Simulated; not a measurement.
Si in space group P6_3/mmc (No. 194; Si on 4f) under volume change, the unnamed program at the PBE level (PAW), shape and atoms relaxed at each volume.

```tsv
V (Å³/atom)	E − E(relaxed) (meV/atom)	P (GPa)	gap on the k-mesh (eV)
18.606	54.1	10.22	0.23
19.219	22.7	6.26	0.31
19.832	5.4	2.88	0.39
20.446	0.0	0.00	0.45
21.059	4.8	-2.46	0.51
21.673	18.4	-4.56	0.56
22.286	39.3	-6.33	0.61
```

What does a third-order Birch–Murnaghan fit give for V₀, B₀ and B′?

V₀ = 20.45 Å³/atom, B₀ = 88.5 GPa, B′ = 4.3.

How does the gap respond to pressure near equilibrium?

dE_g/d ln V ≈ 2.1 eV, so dE_g/dP = −(dE_g/d ln V)/B₀ ≈ -24 meV/GPa (for the gap sampled on this mesh).

The first step of the workflow began from a Materials Project structure, measured or hypothetical; the Crystallography Open Database copy checked does not list it. It is not the phase usual at ambient conditions (space group No. 227). Symmetry was held in the PBE relaxation; its stability against distortions is not shown here.

Potentials: the later of the program's two PAW sets.
